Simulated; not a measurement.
TiS2:
```yaml
crystal:
  lattice:
    - [0.00000, 4.91329, 4.91329]
    - [4.91329, 0.00000, 4.91329]
    - [4.91329, 4.91329, 0.00000]
  atoms:
    - { symbol: Ti, position: [0.62500, 0.62500, 0.12500] }
    - { symbol: Ti, position: [0.62500, 0.12500, 0.62500] }
    - { symbol: Ti, position: [0.62500, 0.62500, 0.62500] }
    - { symbol: Ti, position: [0.12500, 0.62500, 0.62500] }
    - { symbol: S, position: [0.87261, 0.87261, 0.87261] }
    - { symbol: S, position: [0.86782, 0.37739, 0.37739] }
    - { symbol: S, position: [0.87261, 0.87261, 0.38218] }
    - { symbol: S, position: [0.37739, 0.86782, 0.37739] }
    - { symbol: S, position: [0.38218, 0.87261, 0.87261] }
    - { symbol: S, position: [0.37739, 0.37739, 0.37739] }
    - { symbol: S, position: [0.87261, 0.38218, 0.87261] }
    - { symbol: S, position: [0.37739, 0.37739, 0.86782] }
```

Relaxed with PBE. Special points in fractions of this cell's reciprocal vectors: Γ (0.000, 0.000, 0.000); X (0.500, 0.000, 0.500); U (0.625, 0.250, 0.625); K (0.375, 0.375, 0.750); L (0.500, 0.500, 0.500); W (0.500, 0.250, 0.750).

Problem. List the band energies nearest the Fermi level at these points for the unnamed program at the PBE level (PAW).

Solution. In eV from the Fermi level; about four levels below and three above (degenerate sets whole), none deeper than 8.9 eV; points with the same levels are listed once.

```
k                          below                above
-  -----------------------------  -------------------
Γ  -1.52 -1.52 -1.52 -0.28 -0.28       0.07 0.07 0.07
X        -1.22 -1.22 -0.89 -0.89  0.42 0.42 1.12 1.12
U        -1.43 -1.39 -1.13 -0.79       0.51 0.85 1.04
L  -1.34 -1.34 -1.13 -0.45 -0.45       0.44 0.44 0.98
W        -1.41 -1.41 -1.15 -1.15  0.87 0.87 0.94 0.94
```

Space group Fd-3m. The first step of the workflow began from a Materials Project structure, measured or hypothetical; the Crystallography Open Database copy checked does not list it. It is not the phase usual at ambient conditions (space group No. 164). The cell was relaxed with PBE under the symmetry of its start; its stability against distortions is not shown here. No spin polarisation was allowed. A small band overlap can be real or an error of a semilocal functional. The Fermi level of a semimetal is unsure by some 0.05 eV on such meshes.

Potentials: the later of the program's two PAW sets.
